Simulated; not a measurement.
The relaxed structure here is a generated cell of CoSi2: the first start was made by a random draw of sites in a space group, and the end was not matched to a known phase here, so it may be hypothetical. Known forms of CoSi2 include space group No. 225.

A relaxed structure of CoSi₂. Space group Cmcm (No. 63). These are PBE (plane waves to 420 eV, PAW, scalar-relativistic) values and carry that method's errors.

```cif
data_Co2Si4
_chemical_formula_sum 'Co2 Si4'
_space_group_name_H-M_alt 'P 1'
_space_group_IT_number 1
_cell_length_a 4.49156
_cell_length_b 4.49156
_cell_length_c 5.33438
_cell_angle_alpha 90.000
_cell_angle_beta 90.000
_cell_angle_gamma 121.282
loop_
_space_group_symop_operation_xyz
  'x, y, z'
loop_
_atom_site_label
_atom_site_type_symbol
_atom_site_fract_x
_atom_site_fract_y
_atom_site_fract_z
_atom_site_occupancy
Co1 Co 0.50000 0.50000 0.00000 1
Co2 Co 0.50000 0.50000 0.50000 1
Si1 Si 0.00000 0.00000 0.00000 1
Si2 Si 0.00000 0.00000 0.50000 1
Si3 Si 0.73343 0.26657 0.25000 1
Si4 Si 0.26657 0.73343 0.75000 1
```

| Quantity | Result |
|---|---|
| Volume per atom | 15.33 Å³ |
| Band gap | no gap (metallic) |
| Density of states at the Fermi level | about 0.58 states/eV/atom (0.05 eV Fermi–Dirac broadening, 12×12×9 k-mesh) |
| Magnetic moment | zero (the starting moments vanished) |
| Shortest distances | Co–Si 2.20 Å; Si–Si 2.48 Å; Co–Co 2.67 Å |
| k-mesh | 12×12×9 |

Band energies at high-symmetry points (eV from the Fermi level; labels of this space group; no spin-orbit coupling), from −5 eV up to 1.3 eV:

| point | energies |
|---|---|
| Γ | -3.80 -3.34 -3.07 -2.71 -2.56 -2.31 -1.97 -1.76 -1.65 -0.62 -0.47 0.16 0.22 0.37 0.59 1.09 |
| Y | -4.24 -4.09 -2.92 -2.68 -2.01 -1.66 -1.51 -1.35 -1.11 -0.61 -0.38 0.13 0.32 0.82 0.88 |
| C0 | -4.35 -3.64 -3.30 -3.28 -2.50 -1.94 -1.74 -1.25 -1.03 -0.94 -0.57 -0.39 -0.27 |
| Σ0 | -4.35 -3.64 -3.30 -3.28 -2.50 -1.94 -1.74 -1.25 -1.03 -0.94 -0.57 -0.39 -0.27 |
| Z | -4.97 -4.97 -3.39 -3.39 -2.76 -2.76 -2.50 -2.50 -2.16 -2.16 -1.10 -1.10 -0.12 -0.12 -0.02 -0.02 0.39 0.39 |
| A0 | -3.13 -3.13 -1.84 -1.84 -1.55 -1.55 -1.23 -1.23 -0.87 -0.87 1.24 1.24 |
| E0 | -3.13 -3.13 -1.84 -1.84 -1.55 -1.55 -1.23 -1.23 -0.87 -0.87 1.24 1.24 |
| T | -3.70 -3.70 -3.55 -3.55 -1.83 -1.83 -1.54 -1.54 -0.87 -0.87 -0.69 -0.69 -0.38 -0.38 |

No spin polarisation in the result: the starting moments vanished. A magnetic state may lie lower.

The run could not lower the symmetry of its start; a shaken copy of this end point relaxes with PBE to Cmcm (No. 63), 0.78 eV/atom lower.
